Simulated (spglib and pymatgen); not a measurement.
Film: CdH2O2, P-3m1 (No. 164), a = b = 3.5155 Å, c = 4.6430 Å, α = β = 90.00°, γ = 120.00°.

Substrate: InP, F-43m (No. 216), a = b = c = 5.9039 Å, α = β = γ = 90.00°; face (001).

**Question.** Find a small coincidence cell for low-index faces of CdH2O2 on InP (001), and its misfit.

**Answer.** Several could match; the one computed here: lattice matching after Zur and McGill, cells up to 250 Å², about 3 % in length and 1 % in angle, strain as put on the film; geometry alone, chemistry at the interface ignored.

```
film face  film meshes  substrate meshes  area (Å²)  side 1 (Å)  side 2 (Å)  angle (°)  strain 1 (%)  strain 2 (%)
---------  -----------  ----------------  ---------  ----------  ----------  ---------  ------------  ------------
(001)               18                11      191.7        9.33       20.87       79.7          +0.4          -1.0
(100)               13                12      209.1        8.35       25.39       80.5          -0.9          -0.4
(110)                6                10      174.3        9.33       18.67       90.0          +0.5          +2.2
(012)             none                 –          –           –           –          –             –             –
```

InP: The structure is the DFT-relaxed one (GGA, GGA+U or r2SCAN) of Materials Project entry mp-20351.

Structure: Materials Project mp-625548, relaxed with DFT. By spglib and pymatgen, symprec 0.01 Å.
